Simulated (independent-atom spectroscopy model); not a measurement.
Angle-resolved photoemission from 22 nm GaP on SiC

Simulated: angle-resolved photoelectron peak ratio of a uniform film on a substrate, with effective attenuation lengths from TPP-2M inelastic mean free paths (nominal band gaps) corrected for elastic scattering by the single-scattering albedo, Dirac-Hartree-Slater cross sections, magic-angle geometry in the dipole approximation. Angles are from the surface normal. Film GaP (3.77 g/cm³) on SiC (3.21 g/cm³), photon energy 9251.7 eV, peaks P 1s (film) and Si 1s (substrate).

Attenuation lengths: 10.9 nm for the film peak in the film, 11.4 nm for the substrate peak in the film and 11.2 nm in the substrate.

The ratio is R = R∞·[1 − exp(−d/(L_f cos θ))]/exp(−d/(L_s cos θ)), with L_f and L_s the first two lengths and R∞ = 0.6003 the ratio of the bulk signals, which holds the third.

```
emission angle (°)  film/substrate ratio
                 0                  3.61
                10                  3.74
                20                  4.16
                30                  5.07
                40                  6.98
                45                  8.75
                50                  11.7
                55                  17.1
```
